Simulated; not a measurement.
NbN (rock salt)

```xyz
2
Lattice="0.0000 2.2058 2.2058 2.2058 0.0000 2.2058 2.2058 2.2058 0.0000" Properties=species:S:1:pos:R:3 pbc="T T T"
N      0.0000     0.0000     0.0000
Nb     2.2058     2.2058     2.2058
```

The slice is a {110} plane (indices of the conventional cell) through the point (0.500, 0.500, 0.500) (fractional), spanned by u = [100] and v = [1 -1 -1] in vectors of this cell: u (3.12 Å) and v (4.41 Å, at 90° to u). It covers one period; positions are fractions (u, v).

Level of theory: r2SCAN (plane waves to 500 eV, PAW, scalar-relativistic). k mesh 18×18×18. Near the nuclei the fields are pseudised (PAW); where an atom keeps semicore shells as valence, they peak there. NbN is run without spin polarisation. NbN was relaxed with its symmetry unable to fall. The PAW data are the program's earlier set. This is a high-temperature form of NbN.

Question: What is the valence density on the shortest N–Nb line in this plane (2.21 Å), at its minimum between the atoms?

Answer: 0.53 e/Å³.

Question: What is the ELF at the density minimum of the shortest N–Nb line in this plane (2.21 Å)?

Answer: 0.2.

Question: Predict the map of the valence electron density on the slice.

Answer: 
```
|99998642111112468999|
|99998642110112468999|
|99987532100012357899|
|88765421000001245678|
|66654211000001124566|
|44432110000000112344|
|33322110000000112233|
|43332110000000112333|
|55443211000001123445|
|66554321000001234556|
|87765321100011235677|
|88875432110112345788|
|88876532111112356788|
|88886532111112356888|
|88876532111112356788|
|88875432110112345788|
|87765321100011235677|
|66554321000001234556|
|55443211000001123445|
|43332110000000112333|
|33322110000000112233|
|44432110000000112344|
|66654211000001124566|
|88765421000001245678|
|99987532100012357899|
|99998642110112468999|
|99998642111112468999|
|99998743111113478999|
```
Scale: ten equal steps from -0.86 (start of '0') to 0.71 (end of '9'), in the order '0123456789'. Values: log₁₀ of the valence density in e/Å³. The map has 20 points along u (one character each, u = 0 at the left) and 28 along v (v = 0 in the bottom row). The scale is logarithmic, as a density can span decades between atoms and voids.
